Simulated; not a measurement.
SrCl2 (fluorite, Fm-3m) at seven volumes, HSE06 in a plane-wave PAW code, scaled uniformly. One row is withheld.

```
V (Å³/atom)  P (GPa)
-----------  -------
26.100          4.13
26.960          2.52
27.821          1.15
28.681          0.00
29.542             ?
30.402         -1.82
31.263         -2.52
```

Task: Fit the shown pressures and predict the withheld one.

Result: P = (3/2)B₀(x^(7/2) − x^(5/2))[1 + (3/4)(B′ − 4)(x − 1)] with x = (V₀/V)^(2/3). Least squares on the six rows gives V₀ = 28.678 Å³/atom, B₀ = 35.5 GPa, B′ = 4.49. At V = 29.542, x = 0.9804 and P = -0.99 GPa. The run itself gave -0.98 GPa.

Symmetry was held in the HSE06 relaxation.

Potentials: the later of the program's two PAW sets.
